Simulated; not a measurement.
The relaxed structure here is a generated cell of ZrN: the first start was made by a random draw of sites in a space group, and the end was not matched to a known phase here, so it may be hypothetical. Known forms of ZrN include space group No. 225.

The end point of a relaxation of ZrN. Space group P4/mmm (No. 123). These are PBEsol (plane waves to 420 eV, PAW, scalar-relativistic) values and carry that method's errors.

Space group P4/mmm (No. 123); a = b = 3.027 Å, c = 5.951 Å, α = β = γ = 90.00°

```json
[
 {"atom": "N", "site": "2h", "symmetry": "4mm", "x": "0.5000", "y": "0.5000", "z": "0.1264"},
 {"atom": "Zr", "site": "2g", "symmetry": "4mm", "x": "0.0000", "y": "0.0000", "z": "0.2559"}
]
```

```yaml
volume_per_atom: 13.63 Å³
band_gap: zero (metallic)
Density of states at the Fermi level: about 0.90 states/eV/atom (0.05 eV Fermi–Dirac broadening, 15×15×8 k-mesh)
shortest_distances: N–N 1.50 Å; N–Zr 2.27 Å; Zr–Zr 2.91 Å
k-mesh: 15×15×8
```

Band energies at high-symmetry points (eV from the Fermi level; labels of this space group; no spin-orbit coupling), from −5 eV up to 0.9 eV:

| point | energies |
|---|---|
| Γ | -4.64 -4.64 -2.75 -2.16 -1.22 -0.69 -0.69 |
| X | -4.23 -2.74 -2.02 -1.44 0.71 |
| M | -2.24 -2.24 -0.90 0.23 0.23 |
| Z | -4.59 -4.59 -2.08 -1.77 -1.69 -0.81 -0.81 |
| R | -4.48 -2.82 -2.32 0.03 0.54 |
| A | -2.62 -2.62 0.66 0.66 |

The relaxed cell holds bonded N–N pairs (1.50 Å). No spin polarisation in the result.

The run could not lose the symmetry of its start: the end is stationary, and may be a saddle point rather than a minimum.
